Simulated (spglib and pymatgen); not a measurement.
An unreduced description of a crystal follows.

```
CELL_PARAMETERS angstrom
      3.35162    -4.74262     2.94698
      3.35162     4.74262    -8.84094
      0.00000     9.48523     0.00000
ATOMIC_POSITIONS crystal
  Se 0.26756 0.96643 0.70244
  Se 0.58537 0.40570 0.64171
  Se 0.76756 0.46643 0.20244
  Se 0.51756 0.71643 0.20516
  Se 0.01756 0.21643 0.70516
  Se 0.33537 0.65570 0.64443
  Se 0.08537 0.90570 0.14171
  Se 0.83537 0.15570 0.14443
  Si 0.42647 0.18607 0.79844
  Si 0.17647 0.43607 0.54844
  Si 0.67647 0.93607 0.04844
  Si 0.92647 0.68607 0.29844
```

Question: Reduce this cell to its standard setting and name the space group.

Answer: Orthorhombic, point group mmm, Pearson symbol oI12; the primitive cell holds 6 atoms. Sites, in one of the equivalent choices of origin:

Space group Ibam (No. 72); a = 6.703 Å, b = 9.485 Å, c = 5.894 Å, α = 90.00°, β = 90.00°, γ = 90.00°

| atom | site | symmetry | x | y | z |
|---|---|---|---|---|---|
| Si | 4a | 222 | 0.0000 | 0.0000 | 0.2500 |
| Se | 8j | ..m | 0.1893 | 0.1264 | 0.0000 |

The structure is the DFT-relaxed one (GGA, GGA+U or r2SCAN) of Materials Project entry mp-1179443. Worked out with spglib and pymatgen to 0.01 Å.
